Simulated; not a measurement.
**Question.** Volume from PBEsol minus that from r²SCAN (% of the latter), each on its own relaxed cell (plane waves, PAW; no spin–orbit coupling, no Hubbard U), over 21 phases of the class «oxides of main-group metals» (taken loosely: SiO2, oxides with zinc and the acid phosphate CsPH2O4 are counted in): what sign and size do you expect?

**Answer.** Mean -0.1 %, median 0.0 %, mean absolute 0.9 %; eight in ten lie between -1.7 and 0.8 %, and 57 % are above zero.

Some cases that may be named, with their rank among the 21 from the lowest: SnO, zinc blende -1.8 % (rank 2); CsPH2O4, P2_1 (Pearson symbol mP16) -0.9 % (rank 5); Zn3InGaO6, R3m (Pearson symbol hR11) 0.0 % (rank 11); MgZn2O3, P-3m1 (Mg on 1a, Zn on 2d, O on 2d, O on 1b) 0.1 % (rank 12); SiO2, rutile 0.8 % (rank 20); SiO2, P4_12_12 (Si on 4a, O on 8b) 3.2 % (rank 21).

The phases are those computed here (of each formula those with measured values and the lowest at some level), not a balanced benchmark, and neither functional is the truth. Pairs that end in unlike spin orders or unlike minima (c/a over 6 % apart, 30 % for weakly bound crystals), magnets with 4f shells, solids of gases and phases set aside for tests are left out.

Typed or built starts, not in the databases checked: SnO, zinc blende. Not the usual ambient phase: SnO, zinc blende; SiO2, rutile; SiO2, P4_12_12 (α-cristobalite; the usual phase is quartz). Standing as an ambient phase not checked: CsPH2O4, P2_1 (Pearson symbol mP16); Zn3InGaO6, R3m (Pearson symbol hR11); MgZn2O3, P-3m1 (Mg on 1a, Zn on 2d, O on 2d, O on 1b). Perhaps ordered models of mixed-site phases: MgZn2O3, P-3m1 (Mg on 1a, Zn on 2d, O on 2d, O on 1b). Unstable at this level: SnO, zinc blende with PBEsol; SnO, zinc blende with r²SCAN. All cells were relaxed under the symmetry of their starts (and spin orders); stability against distortions was not tested throughout. Scalar-relativistic: spin–orbit coupling is off unless named, which matters more the heavier the elements.

Potentials: the later of the program's two PAW sets.

The program is a plane-wave DFT code.
